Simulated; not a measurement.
YN:
```xyz
2
Lattice="0.0000 2.4100 2.4100 2.4100 0.0000 2.4100 2.4100 2.4100 0.0000" Properties=species:S:1:pos:R:3 pbc="T T T"
Y      0.0000     0.0000     0.0000
N      2.4100     2.4100     2.4100
```

Relaxed with LDA. Special points in fractions of this cell's reciprocal vectors: Γ (0.000, 0.000, 0.000); X (0.500, 0.000, 0.500); U (0.625, 0.250, 0.625); K (0.375, 0.375, 0.750); L (0.500, 0.500, 0.500); W (0.500, 0.250, 0.750).

Problem. List the band energies nearest the Fermi level at these points for LDA (plane waves, PAW).

Solution. In eV from the Fermi level; about four levels below and three above (degenerate sets whole), none deeper than 8.9 eV; points with the same levels are listed once.

```
k              below           above
-  -----------------  --------------
Γ  -0.01 -0.01 -0.01  3.11 3.11 3.11
X  -1.41 -0.36 -0.36  0.01 7.12 7.70
U  -2.26 -1.54 -1.36  2.42 6.43 7.29
L  -4.25 -2.40 -2.40  5.86 6.58 6.58
W  -2.26 -1.53 -1.53  4.04 4.04 7.74
```

Space group Fm-3m (rock salt). Symmetry was held in the LDA relaxation. No spin polarisation was allowed. The Fermi level of a semimetal is unsure by some 0.05 eV on such meshes. Spin–orbit coupling is left out wherever it is not named.

Potentials: the earlier of the program's two PAW sets. The files were generated under PBE; for other functionals the program regenerates the frozen cores, and for LDA and PBEsol the local potential too.
